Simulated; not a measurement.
A starting guess for AlP:

```
CELL_PARAMETERS angstrom
      0.00000     2.67522     2.67522
      2.67522     0.00000     2.67522
      2.67522     2.67522     0.00000
ATOMIC_POSITIONS crystal
  P  0.75000 0.75000 0.75000
  Al 0.00000 0.00000 0.00000
```

Problem. What pressure does plane-wave PAW PBE find here?

Solution. 8.6 GPa.

Problem. Cell and atoms are relaxed under the start's symmetry. What changes?

Solution. The volume grows by 9.1 % and the energy changes by -43 meV/atom; space group F-43m. Structure at the end of this first relaxation, on an 8×8×8 k-mesh:
```
CELL_PARAMETERS angstrom
      0.00000     2.75388     2.75388
      2.75388     0.00000     2.75388
      2.75388     2.75388     0.00000
ATOMIC_POSITIONS crystal
  P  0.75000 0.75000 0.75000
  Al 0.00000 0.00000 0.00000
```

The PBE relaxation kept the symmetry of its start.

Potentials: the later of the program's two PAW sets.
